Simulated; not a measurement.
Al$_{2}$HgSe$_{4}$ in space group I-4 (No. 82; Al on 2d, Al on 2b, Hg on 2a, Se on 8g) under volume change, DFT-HSE06 with PAW potentials, shape and atoms relaxed at each volume.

```json
[
 {"V (Å³/atom)": "23.809", "E − E(relaxed) (meV/atom)": "28.5", "P (GPa)": "4.23", "gap on the k-mesh (eV)": "2.61"},
 {"V (Å³/atom)": "24.594", "E − E(relaxed) (meV/atom)": "11.9", "P (GPa)": "2.58", "gap on the k-mesh (eV)": "2.55"},
 {"V (Å³/atom)": "25.379", "E − E(relaxed) (meV/atom)": "2.8", "P (GPa)": "1.18", "gap on the k-mesh (eV)": "2.49"},
 {"V (Å³/atom)": "26.164", "E − E(relaxed) (meV/atom)": "0.0", "P (GPa)": "-0.01", "gap on the k-mesh (eV)": "2.42"},
 {"V (Å³/atom)": "26.949", "E − E(relaxed) (meV/atom)": "2.5", "P (GPa)": "-1.01", "gap on the k-mesh (eV)": "2.35"},
 {"V (Å³/atom)": "27.734", "E − E(relaxed) (meV/atom)": "9.7", "P (GPa)": "-1.90", "gap on the k-mesh (eV)": "2.26"},
 {"V (Å³/atom)": "28.519", "E − E(relaxed) (meV/atom)": "20.9", "P (GPa)": "-2.67", "gap on the k-mesh (eV)": "2.14"}
]
```

**Question.** What does a third-order Birch–Murnaghan fit give for V₀, B₀ and B′?

**Answer.** V₀ = 26.16 Å³/atom, B₀ = 36.8 GPa, B′ = 4.2.

The gap widens under pressure and narrows as the cell expands, and it changes faster at the larger volumes, so one slope doesn't serve the whole range.

The workflow started from a Materials Project entry (that database holds measured and hypothetical structures alike); the Crystallography Open Database files this formula in space group No. 82, but the cells were not matched. Whether it is the stable phase at ambient conditions was not checked. The cell was relaxed with HSE06 under the symmetry of its start; its stability against distortions is not shown here. Scalar-relativistic: spin–orbit coupling is off unless named, which matters more the heavier the elements.

Potentials: the later of the program's two PAW sets.
